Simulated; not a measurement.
GaFe₃:
```xyz
4
Lattice="3.6557 0.0000 0.0000 0.0000 3.6557 0.0000 0.0000 0.0000 3.6557" Properties=species:S:1:pos:R:3 pbc="T T T"
Ga     0.0000     0.0000     0.0000
Fe     0.0000     1.8278     1.8278
Fe     1.8278     0.0000     1.8278
Fe     1.8278     1.8278     0.0000
```
The run is spin-polarised; directions of the spins, atom by atom: 0 ↑ ↑ ↑.

Relaxed with PBE.

### Question
Give the Bader charges and basin volumes of the independent atoms, DFT-PBE with PAW potentials.

### Answer


```csv
atom,Bader charge (e),Bader volume (Å³)
Ga1,-0.03,12.9
Fe2,+0.01,12.0
```

Space group Pm-3m (Cu3Au type). The workflow started from a Materials Project entry (that database holds measured and hypothetical structures alike); the Crystallography Open Database files this formula in space group No. 221, but the cells were not matched. Whether it is the stable phase at ambient conditions was not checked. The cell was relaxed with PBE under the symmetry of its start; its stability against distortions is not shown here. Magnetic state: ferromagnetic, chosen from 4 collinear starts compared on coarse meshes (ties went to the first, and starts can fall back to one state), not a proven ground state.

Potentials: the later of the program's two PAW sets.
